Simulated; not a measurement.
LaOF:
```
LaOF
1.0
    4.04006     0.00000     0.00000
    0.00000     4.04006     0.00000
    0.00000     0.00000     5.77792
La O F
2 2 2
Direct
  0.50000   0.00000   0.71610
  0.00000   0.50000   0.28390
  0.00000   0.00000   0.50000
  0.50000   0.50000   0.50000
  0.50000   0.50000   0.00000
  0.00000   0.00000   0.00000
```

Relaxed with PBEsol. Independent-particle spectrum: no excitons, no local fields, no scissors shift; 0.1 eV broadening; ε₁ of the summed bands alone.

Task: Tabulate the dielectric function from plane-wave PAW PBEsol.

Result: 

```tsv
E (eV)	ε₁ xx	ε₂ xx	ε₁ zz	ε₂ zz
0.0	3.60	0.00	3.38	0.00
0.3	3.61	0.00	3.38	0.00
0.6	3.62	0.00	3.39	0.00
0.9	3.63	0.00	3.40	0.00
1.2	3.66	0.00	3.42	0.00
1.5	3.69	0.00	3.45	0.00
1.8	3.74	0.00	3.48	0.00
2.1	3.79	0.00	3.52	0.00
2.4	3.85	0.00	3.58	0.00
2.7	3.94	0.00	3.64	0.00
3.0	4.03	0.00	3.71	0.00
3.3	4.15	0.00	3.81	0.00
3.6	4.31	0.00	3.92	0.00
3.9	4.50	0.00	4.06	0.00
4.2	4.77	0.00	4.24	0.00
4.5	5.17	0.00	4.49	0.00
4.8	5.96	0.04	4.89	0.02
5.1	7.04	1.25	5.47	0.25
5.4	6.85	4.62	6.68	1.27
5.7	4.12	2.93	5.46	2.44
6.0	4.98	2.48	5.45	2.96
6.3	4.17	4.19	4.66	3.67
6.6	3.84	3.03	3.29	3.26
6.9	3.37	2.94	2.63	2.77
7.2	3.62	2.23	3.64	1.63
7.5	4.80	2.03	4.63	1.73
7.8	5.48	3.53	5.67	2.32
8.1	6.54	4.90	4.53	5.75
8.4	2.65	6.85	3.15	3.49
8.7	2.84	5.06	5.11	4.38
9.0	2.49	5.30	3.52	5.25
9.3	1.47	6.05	3.40	6.97
9.6	1.18	4.98	-1.01	6.95
9.9	1.63	4.85	0.64	2.86
10.2	1.19	6.76	2.89	4.84
10.5	-1.41	7.26	-0.57	6.19
10.8	-3.38	4.61	0.66	3.95
11.1	-2.78	2.69	-0.30	5.40
11.4	-2.15	1.91	-4.79	5.84
11.7	-1.62	1.51	-3.08	1.55
12.0	-1.35	1.11	-1.93	1.02
```

Task: From ε at 6.6 eV (xx: 3.84 + 3.03i), find n, k, the normal reflectivity and the absorption coefficient.

Result: n = 2.09, k = 0.725, R = 17 %, α = 2kE/ħc = 480000 cm⁻¹.

With all bands, ε∞ without local fields is 3.97 (xx = yy), 3.74 (zz). DFPT, with local fields, gives 3.80 (xx = yy), 3.36 (zz).

Space group P4/nmm. The workflow started from a Materials Project entry (that database holds measured and hypothetical structures alike); the Crystallography Open Database copy checked does not list it. COD files the formula under space group No. 166, so this cell is another polymorph or a model. Whether it is the stable phase at ambient conditions was not checked. Symmetry was held in the PBEsol relaxation; its stability against distortions is not shown here. Scalar-relativistic: spin–orbit coupling is off unless named, which matters more the heavier the elements.

Potentials: the later of the program's two PAW sets.
